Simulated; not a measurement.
An unnamed-code run. Input:

Unnamed-code input:
```yaml
crystal:
  lattice:
    - [4.1374571786, 0.0, 0.0]
    - [-2.0687285893, 3.5831430238, 0.0]
    - [0.0, 0.0, 7.468328454]
  atoms:
    - { symbol: Cu, position: [0.6666666667, 0.3333333333, 0.5912328238] }
    - { symbol: Cu, position: [0.3333333333, 0.6666666667, 0.4087671762] }
    - { symbol: I, position: [0.3333333333, 0.6666666667, 0.7545081195] }
    - { symbol: I, position: [0.6666666667, 0.3333333333, 0.2454918805] }
kpoints:
  mp_grid: { grid: [8, 8, 4] }
  band_path:
    path:
      - [[0.0, 0.0, 0.0], [0.5, 0.0, 0.0], [0.3333333333, 0.3333333333, 0.0], [0.0, 0.0, 0.0], [0.0, 0.0, 0.5], [0.5, 0.0, 0.5], [0.3333333333, 0.3333333333, 0.5], [0.0, 0.0, 0.5]]  # Γ-M-K-Γ-A-L-H-A
      - [[0.5, 0.0, 0.5], [0.5, 0.0, 0.0]]  # L-M
      - [[0.3333333333, 0.3333333333, 0.5], [0.3333333333, 0.3333333333, 0.0]]  # H-K
      - [VBM, CBM]
    npoints: 12
hamiltonian:
  xc: r2scan
  pseudopotentials: { kind: paw }
scf:
  n_extra_bands: 8
  convergence: { dr2_threshold: 0.0000000001 }
  occupations: { method: fixed }
checkpoint: { write: static.run }
output:
  forces: true
  stress: true
  eigenvalues: true
  cutoff_correction: 700 eV
  dos:
    e_range: [-15.0, 12.0]
    de: 0.05
    nscf_kmesh: { grid: [12, 12, 6] }
    projected: { site_lists: { cell: [Cu, I] } }
```

Output (shortened):

```
Pseudopotentials: kind: paw
Pseudopotential: Cu, paw, valence charge 19
Pseudopotential: I, paw, valence charge 17
Functional definition: r2SCAN
Crystal: 4 atoms, lattice volume = 110.719 Å³
Basis set: ecut = 500 eV, 2793 PW (Γ), exchange–correlation on 128×128×240 points (64 copies of the dense FFT grid, shifted against one another)
Bands: 44, of which v1, the nominal top of the filled ones, is band 36 counted from 1 (35 counted from 0)
Symmetry: 12 space group operations
Space group: P-3m1 (ITA 164), of the structure as read, at distance tolerance 4.8e-5 Å
k-points: 35 of 256
PAW frozen core: Cu, regenerated for the run's functional
PAW frozen core: I, regenerated for the run's functional
Initial wavefunctions: pseudopotential atomic-orbital guess
Eigensolver: davidson
Functional: x = r2scan, c = r2scan; τ floored in thin density (d = 2e-4 eV/Å³)
SCF iter   1: F=—  HF=-28319.367843 eV  |F-HF|=—  |Δ(HF+E_count)|=         —  Δρ=2.21e-2  dr2=3.12e-1  dr2_τ=3.83e-3  ethr=1.77e-3  ⟨swp⟩=5.1  Hψ=5312  notcnv=0  defer=196
all-band conjugate gradients solve this SCF's bands
preconditioner: auto → Resta (q_TF=auto, 2.539 Å⁻¹)
SCF iter   2: F=—  HF=-28319.362909 eV  |F-HF|=—  |Δ(HF+E_count)|=   4.93e-3  Δρ=1.15e-2  dr2=8.44e-2  dr2_τ=2.73e-3  ethr=4.34e-4  ⟨swp⟩=2.2  Hψ=3113  notcnv=0  defer=204
SCF iter   3: F=—  HF=-28319.326764 eV  |F-HF|=—  |Δ(HF+E_count)|=   3.61e-2  Δρ=4.60e-3  dr2=1.49e-2  dr2_τ=1.58e-4  ethr=1.17e-4  ⟨swp⟩=2.0  Hψ=2727  notcnv=0  defer=203
SCF iter   4: F=—  HF=-28319.324647 eV  |F-HF|=—  |Δ(HF+E_count)|=   2.12e-3  Δρ=5.72e-4  dr2=4.60e-4  dr2_τ=2.01e-5  ethr=2.07e-5  ⟨swp⟩=2.0  Hψ=2247  notcnv=0  defer=210
SCF iter   5: F=—  HF=-28319.324902 eV  |F-HF|=—  |Δ(HF+E_count)|=   2.55e-4  Δρ=1.98e-4  dr2=6.80e-5  dr2_τ=1.42e-6  ethr=6.39e-7  ⟨swp⟩=2.0  Hψ=2111  notcnv=0  defer=210
SCF iter   6: F=—  HF=-28319.324911 eV  |F-HF|=—  |Δ(HF+E_count)|=   8.73e-6  Δρ=1.04e-4  dr2=8.69e-6  dr2_τ=1.06e-7  ethr=9.44e-8  ⟨swp⟩=2.0  Hψ=2088  notcnv=0  defer=209
SCF iter   7: F=—  HF=-28319.324917 eV  |F-HF|=—  |Δ(HF+E_count)|=   5.85e-6  Δρ=1.77e-5  dr2=6.61e-7  dr2_τ=1.11e-8  ethr=1.21e-8  ⟨swp⟩=2.8  Hψ=2089  notcnv=0  defer=207
SCF iter   8: F=—  HF=-28319.324913 eV  |F-HF|=—  |Δ(HF+E_count)|=   3.38e-6  Δρ=7.31e-6  dr2=6.56e-8  dr2_τ=1.44e-9  ethr=9.18e-10  ⟨swp⟩=2.0  Hψ=2095  notcnv=0  defer=205
SCF iter  13: F=-28319.324913 eV  HF=-28319.324913 eV  |F-HF|=1.82e-11  |Δ(HF+E_count)|=  1.02e-10  Δρ=1.56e-7  dr2=2.03e-11  dr2_τ=2.44e-13  ethr=1.00e-12  ⟨swp⟩=3.1  Hψ=5338  notcnv=0
SCF 1 converged in 13 iterations: F = -28319.324913 eV  dr2 = 2.03e-11
NSCF: frozen V_eff on 34 k-points
NSCF: frozen V_eff on 34 k-points
NSCF: frozen V_eff on 34 k-points
NSCF: frozen V_eff on 32 k-points
NSCF: frozen V_eff on 7 k-points
NSCF: frozen V_eff on 4 k-points
NSCF: frozen V_eff on 4 k-points
NSCF: frozen V_eff on 4 k-points
NSCF: frozen V_eff on 4 k-points
NSCF: frozen V_eff on 124 k-points
NSCF: frozen V_eff on 100 k-points
SCF converged after 13 iterations
Free energy (F): -28319.324913 eV
Harris-Foulkes:  -28319.324913 eV  (|F-HF|=1.82e-11)
Internal energy: -28319.324913 eV  (E = F + TS)
E sigma→0 (E₀):  -28319.324913 eV
Estimated correction to a cutoff of 700 eV: -0.005276 eV
Fermi energy:    7.683384 eV
--- Per-component energies (eV) ---
  E_band       = -1816.642381
  E_kinetic    = 978.244763
  E_local      = -17717.722735  (includes V_loc(G=0)·N_el)
  E_nonlocal   = 639.212454
  E_hartree    = 8328.921627
  E_xc         = -404.847470
  E_vxc        = -521.202735  (∫ρ·V_xc dr)
  E_paw        = -13060.148295  (= ΣΔE_a)
  E_vpaw       = -1886.257403  (= ΣTr[D̂ρ^β])
  E_aug_tail   = 0.000247  (compensation charges beyond the density's cutoff)
  E_vtau       = 33.239171  (kinetic-family band-sum trace: ∫τ·v_τ [+ j·A + Jᵃ·Aᵃ] dr)
  E_ewald      = -7082.529396
  E_core_change = -0.456110  (= ΣΔE_core)
  E_smearing   =  0.000000  (= −TS)
  E_closure    =  0.000000  (closes the sum)
  Σ components = -28319.324913   (vs F -28319.324913, Δ=0.00e0)
  [band-id]    e_kinetic+e_local+e_nonlocal+2·e_hartree+e_vxc+e_vpaw+e_augmentation_tail+e_vtau = -1816.642982   (vs E_band -1816.642381, Δ=-6.01e-4)
--- Forces (eV/Å), atoms counted from 1 ---
  atom   1  Cu     0.00000000     0.00000000    -0.00027096
  atom   2  Cu     0.00000000     0.00000000     0.00027096
  atom   3  I      0.00000000     0.00000000     0.00009844
  atom   4  I      0.00000000     0.00000000    -0.00009844
  max |Σ_I F_I| component: 0.00e0 eV/Å
--- Stress (GPa, compression-positive) ---
        0.001462       0.000000       0.000000
        0.000000       0.001462       0.000000
        0.000000       0.000000       0.000924
  P = ⅓ Tr σ = 0.0013 GPa (0.013 kbar)
  The stress holds the Pulay correction. Without it, at fixed plane waves, as pw.x and ABINIT print it: P = -0.0462 GPa
  The stress includes an estimate of the error left by incomplete SCF convergence (largest component 0.0001 GPa).
--- Band table (eV; the first three rows and the last of 35) ---
  k-point 0: bands = ["-107.4763", "-107.4740", "-63.3866", "-63.3801", "-63.3286", "-63.3286", "-63.3166", "-63.3166", "-38.6505", "-38.6505", "-38.6318", "-38.6318", "-38.6317", "-38.6317", "-38.5880", "-38.5880", "-38.5880", "-38.5880", "-6.5017", "-5.9878", "1.9253", "3.8145", "4.2516", "4.2516", "4.5372", "4.5372", "5.6283", "5.6283", "6.0591", "6.3107", "6.3107", "7.3234", "7.3234", "7.3799", "7.6834", "7.6834", "9.8216", "11.1151", "12.8814", "13.8161", "13.8161", "14.3759", "14.3759", "16.2926"]
  k-point 1: bands = ["-107.4763", "-107.4740", "-63.3866", "-63.3801", "-63.3286", "-63.3286", "-63.3166", "-63.3166", "-38.6506", "-38.6505", "-38.6318", "-38.6318", "-38.6317", "-38.6317", "-38.5880", "-38.5880", "-38.5880", "-38.5880", "-6.4513", "-6.0511", "2.1595", "3.5574", "4.2360", "4.2360", "4.5531", "4.5531", "5.6355", "5.6355", "6.0633", "6.3097", "6.3097", "7.0784", "7.3464", "7.3464", "7.6488", "7.6488", "10.4576", "11.1500", "12.7742", "13.7134", "13.7134", "14.4265", "14.4265", "15.4954"]
  k-point 2: bands = ["-107.4763", "-107.4740", "-63.3866", "-63.3801", "-63.3286", "-63.3286", "-63.3166", "-63.3166", "-38.6506", "-38.6504", "-38.6318", "-38.6318", "-38.6317", "-38.6317", "-38.5880", "-38.5880", "-38.5880", "-38.5880", "-6.3773", "-6.1378", "2.5635", "3.1246", "4.2220", "4.2220", "4.5674", "4.5674", "5.6429", "5.6429", "6.0682", "6.3087", "6.3087", "6.8650", "7.3762", "7.3762", "7.6072", "7.6072", "11.0987", "11.1371", "12.8146", "13.6380", "13.6380", "14.4403", "14.4403", "14.6539"]
  k-point 34: bands = ["-107.4753", "-107.4750", "-63.3844", "-63.3835", "-63.3300", "-63.3232", "-63.3210", "-63.3153", "-38.6500", "-38.6500", "-38.6320", "-38.6320", "-38.6319", "-38.6319", "-38.5876", "-38.5876", "-38.5872", "-38.5872", "-5.7055", "-5.6706", "2.4172", "2.4943", "3.4237", "3.5525", "4.1902", "4.1995", "5.5141", "5.6011", "5.7568", "5.8670", "6.1524", "6.2615", "6.2824", "6.6308", "6.7470", "7.0934", "11.2671", "11.2926", "12.1490", "14.1218", "14.2789", "14.6907", "16.6175", "16.6707"]
  band table: 44 of 44 bands, residual norms ≤ 1.0e-3 eV
```

Cost: around 110 core-seconds (rough) on shared cores.

The first step of the workflow began from a Materials Project structure, measured or hypothetical; the Crystallography Open Database copy checked does not list it. It is not the phase usual at ambient conditions (space group No. 216). Symmetry was held in the r²SCAN relaxation; its stability against distortions is not shown here. No spin polarisation was allowed. A crystal of weakly bound layers computed without a dispersion correction: the cell and the soft elastic constants depend strongly on that. Spin–orbit coupling is left out wherever it is not named.

Potentials: the later of the program's two PAW sets.

The unnamed code is a plane-wave DFT program.
